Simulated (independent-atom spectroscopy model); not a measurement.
Calculated thin-foil intensities (RBEB ionisation, xraylib yields and rates) for an ideal detector. Only a fixed set of main lines is modelled (Kα, Kβ; from Sc Lℓ, Lη, Lα, Lβ1-4,6,15, Lγ1-3; from Gd Mα and Mβ, which are rough), and Siegbahn partners within 80 eV are merged at their weighted mean. Lines under 0.5 % are left out. Conditions: 200 keV beam, spectrum up to 10 keV.

Question: Every element of the compound shows at least one peak. Which elements are present, and in what ratio?

| energy (keV) | relative intensity |
| --- | --- |
| 0.395 | 7.5 |
| 0.401 | 2.7 |
| 0.452 | 18.4 |
| 0.458 | 6.8 |
| 0.529 | 2.5 |
| 1.204 | 2.4 |
| 1.245 | 0.92 |
| 1.379 | 54.4 |
| 1.419 | 23.3 |
| 1.490 | 3.2 |
| 2.307 | 100.0 |
| 2.464 | 6.2 |
| 4.509 | 83.3 |
| 4.932 | 10.8 |

In this model the signal per atom, relative to the largest, is 1.00 for the peak at 4.509, 0.979 for the peak at 1.379, 0.901 for the peak at 2.307.

Answer: Ti₃Se₂S₄. Assignments: 0.395 Ti Lℓ, 0.401 Ti Lη, 0.452 Ti Lα1,2, 0.458 Ti Lβ1, 0.529 Ti Lβ3,4, 1.204 Se Lℓ, 1.245 Se Lη, 1.379 Se Lα1,2, 1.419 Se Lβ1, 1.490 Se Lβ3,4, 2.307 S Kα1,2, 2.464 S Kβ1,3, 4.509 Ti Kα1,2, 4.932 Ti Kβ1,3. Intensity over signal per atom gives Ti 83.3/1.00 ≈ 83, Se 54.4/0.979 ≈ 56, S 100.0/0.901 ≈ 110, in the ratio 3 : 2 : 4.
